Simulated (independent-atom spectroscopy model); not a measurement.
Simulated ion backscattering from a thin film (Rutherford cross sections with L'Ecuyer screening, mean atomic weights, no energy loss or resonances); ideal resolution, and atoms about as light as the ion give no peak. Conditions: 2 MeV ⁴He ions, scattering angle 120°.

Q: Which composition gives this spectrum?

```
energy (keV)  relative intensity
         619                0.66
        1631                90.0
        1834               100.0
```

In this model the signal per atom, relative to the largest, is 0.00657 for the peak at 619, 0.225 for the peak at 1631, 1.00 for the peak at 1834.

A. LaCo₂B₂
B. LaCo₁₂B₆
C. LaCo₄B₄
D. LaCo₄B

A: D. Assignments: 619 B, 1631 Co, 1834 La. Intensity over signal per atom gives B 0.66/0.00657 ≈ 100, Co 90.0/0.225 ≈ 400, La 100.0/1.00 ≈ 100, in the ratio 1 : 4 : 1.
